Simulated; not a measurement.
A run. Input:

Input:
```yaml
crystal:
  lattice:
    - [3.866582949, 0.0, 0.0]
    - [0.0, 3.866582949, 0.0]
    - [0.0, 0.0, 6.8782572539]
  atoms:
    - { symbol: Ca, position: [0.0, 0.5, 0.8069046002] }
    - { symbol: Ca, position: [0.5, 0.0, 0.1930953998] }
    - { symbol: Cl, position: [0.5, 0.0, 0.646587171] }
    - { symbol: Cl, position: [0.0, 0.5, 0.353412829] }
    - { symbol: F, position: [0.5, 0.5, 0.0] }
    - { symbol: F, position: [0.0, 0.0, 0.0] }
kpoints:
  mp_grid: { grid: [7, 7, 4] }
hamiltonian:
  xc: r2scan
  pseudopotentials: { kind: paw }
scf:
  occupations: { method: gaussian, width: 0.01 }
relax:
  f_tol: 0.01
  max_steps: 60
  cell: { stress_tol: 0.015 }
output: { eigenvalues: true }
```

Output (shortened):

```
Pseudopotential: Ca, paw, valence charge 10
Pseudopotential: Cl, paw, valence charge 7
Pseudopotential: F, paw, valence charge 7
Functional definition: r2SCAN
Crystal: 6 atoms, lattice volume = 102.833 Å³
Basis set: ecut = 500 eV, 2589 PW (Γ), exchange–correlation on 120×120×216 points (64 copies of the dense FFT grid, shifted against one another)
Bands: 30, of which v1, the nominal top of the filled ones, is band 24 counted from 1 (23 counted from 0)
Symmetry: 16 space group operations
Space group: P4/nmm (ITA 129), of the structure as read, at distance tolerance 4.7e-5 Å
k-points: 30 of 196
SCF iter   1: F=—  HF=-7445.114124 eV  |F-HF|=—  |Δ(HF+E_count)|=         —  Δρ=7.87e-3  dr2=5.61e-2  dr2_τ=7.92e-2  ethr=1.77e-3  ⟨swp⟩=9.4  Hψ=5011  notcnv=0  defer=1
preconditioner: auto → Resta (q_TF=auto, 2.403 Å⁻¹)
SCF iter   2: F=—  HF=-7445.217466 eV  |F-HF|=—  |Δ(HF+E_count)|=   1.03e-1  Δρ=3.51e-3  dr2=7.33e-3  dr2_τ=9.11e-4  ethr=1.17e-4  ⟨swp⟩=2.9  Hψ=1997  notcnv=0  defer=46
SCF iter   3: F=—  HF=-7445.215805 eV  |F-HF|=—  |Δ(HF+E_count)|=   1.66e-3  Δρ=1.15e-3  dr2=1.09e-3  dr2_τ=9.36e-5  ethr=1.53e-5  ⟨swp⟩=3.0  Hψ=1708  notcnv=0  defer=46
SCF iter   4: F=—  HF=-7445.215623 eV  |F-HF|=—  |Δ(HF+E_count)|=   1.81e-4  Δρ=2.78e-4  dr2=4.72e-5  dr2_τ=8.38e-6  ethr=2.27e-6  ⟨swp⟩=2.3  Hψ=1575  notcnv=0  defer=46
SCF iter   5: F=—  HF=-7445.215635 eV  |F-HF|=—  |Δ(HF+E_count)|=   1.20e-5  Δρ=4.77e-5  dr2=1.73e-6  dr2_τ=2.20e-7  ethr=9.84e-8  ⟨swp⟩=3.0  Hψ=1805  notcnv=0  defer=46
SCF iter   6: F=—  HF=-7445.215636 eV  |F-HF|=—  |Δ(HF+E_count)|=   4.00e-7  Δρ=1.05e-5  dr2=1.08e-7  dr2_τ=1.44e-8  ethr=3.61e-9  ⟨swp⟩=2.0  Hψ=1514  notcnv=0  defer=46
SCF iter   7: F=-7445.215636 eV  HF=-7445.215636 eV  |F-HF|=8.32e-10  |Δ(HF+E_count)|=   5.82e-9  Δρ=2.75e-6  dr2=7.67e-9  dr2_τ=4.16e-10  ethr=2.08e-10  ⟨swp⟩=9.1  Hψ=3573  notcnv=0
SCF 1 converged in 7 iterations: F = -7445.215636 eV  dr2 = 7.67e-9
relax step   1: F+E_penalty+E_count = -7445.21563578 eV  Δ(F+E_penalty+E_count) = +0.000e0 eV  max|allowed force component| = 2.762e-3 eV/Å  Δτ_max = 0.0000 Å  P = -0.026 GPa  Ω = 102.833 Å³  (7 SCF iters, dr2 threshold 1.00e-7 eV, accepted)
Crystal: 6 atoms, lattice volume = 102.776 Å³
iter 1 solved again at ethr=2.03e-8 eV; its pass at ethr=3.10e-3 eV (dr2=9.77e-6 eV) is discarded
SCF iter   1: F=—  HF=-7445.215634 eV  |F-HF|=—  |Δ(HF+E_count)|=         —  Δρ=8.57e-5  dr2=9.88e-6  dr2_τ=6.63e-5  ethr=2.03e-8  ⟨swp⟩=3.0  Hψ=5064  notcnv=0
preconditioner: auto → Resta (q_TF=auto, 2.403 Å⁻¹)
SCF iter   2: F=—  HF=-7445.215658 eV  |F-HF|=—  |Δ(HF+E_count)|=   2.38e-5  Δρ=3.93e-5  dr2=1.69e-6  dr2_τ=1.90e-7  ethr=2.03e-8  ⟨swp⟩=2.0  Hψ=1627  notcnv=0
SCF iter   3: F=—  HF=-7445.215659 eV  |F-HF|=—  |Δ(HF+E_count)|=   1.70e-6  Δρ=1.48e-5  dr2=1.97e-7  dr2_τ=2.88e-8  ethr=3.53e-9  ⟨swp⟩=2.0  Hψ=1430  notcnv=0
SCF iter   4: F=—  HF=-7445.215659 eV  |F-HF|=—  |Δ(HF+E_count)|=   9.42e-9  Δρ=5.73e-6  dr2=2.36e-8  dr2_τ=3.74e-9  ethr=4.10e-10  ⟨swp⟩=2.6  Hψ=1582  notcnv=0
SCF iter   5: F=-7445.215659 eV  HF=-7445.215659 eV  |F-HF|=4.37e-11  |Δ(HF+E_count)|=   9.44e-9  Δρ=1.37e-6  dr2=1.33e-9  dr2_τ=3.70e-10  ethr=7.51e-12  ⟨swp⟩=4.0  Hψ=3111  notcnv=0
SCF 2 converged in 5 iterations: F = -7445.215659 eV  dr2 = 1.33e-9
relax step   2: F+E_penalty+E_count = -7445.21565930 eV  Δ(F+E_penalty+E_count) = -2.352e-5 eV  max|allowed force component| = 4.914e-3 eV/Å  Δτ_max = 0.0009 Å  P = +0.007 GPa  Ω = 102.776 Å³  energy of the carried Pulay correction = +2.051e-5 eV  (5 SCF …
Crystal: 6 atoms, lattice volume = 102.776 Å³
iter 1 solved again at ethr=2.12e-8 eV; its pass at ethr=3.10e-3 eV (dr2=1.02e-5 eV) is discarded
SCF iter   1: F=—  HF=-7445.215639 eV  |F-HF|=—  |Δ(HF+E_count)|=         —  Δρ=1.78e-6  dr2=1.25e-9  dr2_τ=1.50e-9  ethr=2.12e-8  ⟨swp⟩=3.8  Hψ=7961  notcnv=0
preconditioner: auto → Resta (q_TF=auto, 2.403 Å⁻¹)
SCF iter   2: F=—  HF=-7445.215642 eV  |F-HF|=—  |Δ(HF+E_count)|=   3.38e-6  Δρ=9.68e-7  dr2=4.14e-10  dr2_τ=1.59e-10  ethr=2.61e-12  ⟨swp⟩=3.0  Hψ=1857  notcnv=0
SCF iter   3: F=—  HF=-7445.215642 eV  |F-HF|=—  |Δ(HF+E_count)|=  4.61e-10  Δρ=1.91e-7  dr2=3.04e-11  dr2_τ=1.09e-11  ethr=1.00e-12  ⟨swp⟩=2.1  Hψ=1467  notcnv=0
SCF iter   4: F=-7445.215642 eV  HF=-7445.215642 eV  |F-HF|=0.00e0  |Δ(HF+E_count)|=  2.27e-11  Δρ=9.19e-8  dr2=4.97e-12  dr2_τ=7.99e-13  ethr=1.00e-12  ⟨swp⟩=5.7  Hψ=3637  notcnv=0
SCF 3 converged in 4 iterations: F = -7445.215642 eV  dr2 = 4.97e-12
relax step   3: F+E_penalty+E_count = -7445.21564221 eV  Δ(F+E_penalty+E_count) = +1.709e-5 eV  max|allowed force component| = 4.905e-3 eV/Å  Δτ_max = 0.0000 Å  P = +0.007 GPa  Ω = 102.776 Å³  stress off target by 8.86e-3 GPa  SCF on the basis re-selected at …
basis re-selected at this cell: Δ(F+E_penalty+E_count) = +1.709e-5 eV, ΔP = +0.000 GPa vs the last step
the relaxation is at rest under the 16 symmetry operations that the run kept from its start: a minimum is not shown …
SCF converged after 4 iterations
Stability not checked: this state was not tested for a lower state beside it, because too few of the mixer's solves of this state at the end of the SCF gave a …
Free energy (F): -7445.215642 eV
Harris-Foulkes:  -7445.215642 eV  (|F-HF|=0.00e0)
Internal energy: -7445.215642 eV  (E = F + TS)
E sigma→0 (E₀):  -7445.215642 eV
Fermi energy:    7.550557 eV
--- Per-component energies (eV) ---
  E_band       = -369.677285
  E_kinetic    = 1297.813830
  E_local      = -3275.171861  (includes V_loc(G=0)·N_el)
  E_nonlocal   = 327.702270
  E_hartree    = 1186.219680
  E_xc         = -644.459173
  E_vxc        = -894.887109  (∫ρ·V_xc dr)
  E_paw        = -3466.716288  (= ΣΔE_a)
  E_vpaw       = -251.916414  (= ΣTr[D̂ρ^β])
  E_aug_tail   = 0.002230  (compensation charges beyond the density's cutoff)
  E_vtau       = 54.340347  (kinetic-family band-sum trace: ∫τ·v_τ [+ j·A + Jᵃ·Aᵃ] dr)
  E_ewald      = -2869.829403
  E_core_change = -0.776927  (= ΣΔE_core)
  E_smearing   =  0.000000  (= −TS)
  E_closure    =  0.000000  (closes the sum)
  Σ components = -7445.215642   (vs F -7445.215642, Δ=0.00e0)
  [band-id]    e_kinetic+e_local+e_nonlocal+2·e_hartree+e_vxc+e_vpaw+e_augmentation_tail+e_vtau = -369.677348   (vs E_band -369.677285, Δ=-6.25e-5)
--- Forces (eV/Å), atoms counted from 1 ---
  atom   1  Ca     0.00000000     0.00000000     0.00249592
  atom   2  Ca     0.00000000     0.00000000    -0.00249592
  atom   3  Cl     0.00000000     0.00000000    -0.00490464
  atom   4  Cl     0.00000000     0.00000000     0.00490464
  atom   5  F      0.00000000     0.00000000     0.00000000
  atom   6  F      0.00000000     0.00000000     0.00000000
  max |Σ_I F_I| component: 2.08e-17 eV/Å
--- Stress (GPa, compression-positive) ---
        0.008863       0.000000       0.000000
        0.000000       0.008863       0.000000
        0.000000       0.000000       0.002491
  P = ⅓ Tr σ = 0.0067 GPa (0.067 kbar)
--- Band table (eV; the first three rows and the last of 30) ---
  k-point 0: bands = ["-34.9614", "-34.9366", "-18.5605", "-17.8054", "-15.0810", "-15.0810", "-15.0494", "-15.0220", "-15.0220", "-14.7511", "-9.1794", "-8.5829", "0.7710", "0.7710", "0.8282", "1.3990", "2.3051", "2.3051", "2.7443", "3.3493", "3.3493", …
  k-point 1: bands = ["-34.9613", "-34.9368", "-18.5606", "-17.8054", "-15.0803", "-15.0803", "-15.0617", "-15.0227", "-15.0227", "-14.7375", "-9.1947", "-8.5642", "0.7484", "0.7703", "0.7703", "1.3975", "2.2848", "2.2848", "2.9645", "3.3919", "3.3919", …
  k-point 2: bands = ["-34.9611", "-34.9370", "-18.5606", "-17.8054", "-15.0796", "-15.0796", "-15.0730", "-15.0234", "-15.0234", "-14.7248", "-9.2093", "-8.5463", "0.6756", "0.7697", "0.7697", "1.3960", "2.2655", "2.2655", "3.3081", "3.4347", "3.4347", …
  k-point 29: bands = ["-34.9335", "-34.9323", "-18.3948", "-18.3606", "-15.1267", "-15.1096", "-15.0962", "-15.0843", "-14.6936", "-14.6786", "-8.6965", "-8.6641", "0.3490", "0.4395", "1.3348", "1.3450", "2.3599", "2.3869", "2.4350", "2.4935", "3.4159", …
--- Relaxed structure (2 steps of the walk, 2 accepted, 1 SCFs on fresh bases) ---
  F+E_penalty+E_count = -7445.21564221 eV   max|allowed force component| = 4.905e-3 eV/Å   (the final SCF, on the basis selected at the relaxed cell)
  cell:  # Å, volume = 102.7758 Å³
    - [3.8663639454464445, 0.0, 0.0]
    - [0.0, 3.8663639454464445, 0.0]
    - [0.0, 0.0, 6.875203097299309]
  atoms:
    - { symbol: Ca, position: [0.0, 0.5, 0.806819084903419] }
    - { symbol: Ca, position: [0.5, 0.0, 0.19318091509658092] }
    - { symbol: Cl, position: [0.5, 0.0, 0.6467190021674879] }
    - { symbol: Cl, position: [0.0, 0.5, 0.35328099783251204] }
    - { symbol: F, position: [0.5, 0.5, 0.0] }
    - { symbol: F, position: [0.0, 0.0, 0.0] }
```

Cost: roughly 26 core-seconds on shared cores.

The first step of the workflow began from a Materials Project structure, measured or hypothetical; the Crystallography Open Database files this formula in space group No. 129, but the cells were not matched. Whether it is the stable phase at ambient conditions was not checked. Symmetry was held in the r²SCAN relaxation; whether a distortion lowers the energy is not shown.

Potentials: the later of the program's two PAW sets.

The program is a plane-wave DFT code.
